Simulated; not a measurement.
ReW:
```
ReW
1.0
    3.11840     0.00000     0.00000
    0.00000     3.11840     0.00000
    0.00000     0.00000     3.11840
W Re
1 1
Cartesian
  0.00000   0.00000   0.00000
  1.55920   1.55920   1.55920
```

Relaxed with PBEsol. Special points in fractions of this cell's reciprocal vectors: Γ (0.000, 0.000, 0.000); X (0.000, 0.500, 0.000); M (0.500, 0.500, 0.000); R (0.500, 0.500, 0.500).

Q: List the band energies nearest the Fermi level at these points for the unnamed program at the PBEsol level (PAW).

A: In eV from the Fermi level; about four levels below and three above (degenerate sets whole), none deeper than 8.9 eV; points with the same levels are listed once.

```
k                                below                     above
-  -----------------------------------  ------------------------
Γ        -6.73 -6.73 -2.19 -2.19 -2.19  1.37 1.37 4.36 4.36 4.36
X        -1.74 -1.74 -0.99 -0.99 -0.08            1.08 2.07 3.32
M              -7.16 -7.08 -4.49 -4.49            0.23 0.23 0.93
R  -3.90 -3.90 -3.90 -3.63 -3.63 -3.63       1.68 1.68 3.09 3.09
```

Space group Pm-3m (CsCl type). A made-up cell: these elements were put on the sites of a structure type; neither database checked (COD, Materials Project) lists it. Its standing as an ambient phase is unchecked. The cell was relaxed with PBEsol under the symmetry of its start; of distortions, only those at the zone centre were tested. The run is not spin-polarised. Spin–orbit coupling is left out wherever it is not named.

Potentials: the earlier of the program's two PAW sets. The files were generated under PBE; for other functionals the program regenerates the frozen cores, and for LDA and PBEsol the local potential too.
